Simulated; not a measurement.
C in the T-carbon structure, a low-density network and not diamond (space group Fd-3m, No. 227; C on 32e), under volume change, plane-wave PAW PBE, atoms relaxed at each volume in a fixed cubic cell.

```json
[
 {"V (Å³/atom)": "12.063", "E − E(relaxed) (meV/atom)": "62.1", "P (GPa)": "17.97", "gap on the k-mesh (eV)": "2.12"},
 {"V (Å³/atom)": "12.460", "E − E(relaxed) (meV/atom)": "26.2", "P (GPa)": "11.10", "gap on the k-mesh (eV)": "2.21"},
 {"V (Å³/atom)": "12.858", "E − E(relaxed) (meV/atom)": "6.2", "P (GPa)": "5.15", "gap on the k-mesh (eV)": "2.24"},
 {"V (Å³/atom)": "13.256", "E − E(relaxed) (meV/atom)": "0.0", "P (GPa)": "-0.01", "gap on the k-mesh (eV)": "2.28"},
 {"V (Å³/atom)": "13.653", "E − E(relaxed) (meV/atom)": "5.7", "P (GPa)": "-4.47", "gap on the k-mesh (eV)": "2.32"},
 {"V (Å³/atom)": "14.051", "E − E(relaxed) (meV/atom)": "21.7", "P (GPa)": "-8.32", "gap on the k-mesh (eV)": "2.37"},
 {"V (Å³/atom)": "14.449", "E − E(relaxed) (meV/atom)": "46.5", "P (GPa)": "-11.64", "gap on the k-mesh (eV)": "2.41"}
]
```

Problem. What does a third-order Birch–Murnaghan fit give for V₀, B₀ and B′?

Solution. V₀ = 13.26 Å³/atom, B₀ = 159 GPa, B′ = 3.8.

Problem. How does the gap respond to pressure, taking a straight-line fit of the gap against ln V over all seven volumes, and B₀?

Solution. dE_g/d ln V ≈ 1.5 eV, so dE_g/dP = −(dE_g/d ln V)/B₀ ≈ -9.5 meV/GPa (for the gap sampled on this mesh).

The start of the workflow was typed in or built on a structure type. Its sites differ from those of the usual phase in this space group: another stacking or structure type. Symmetry was held in the PBE relaxation; its stability against distortions is not shown here.

Potentials: the earlier of the program's two PAW sets.
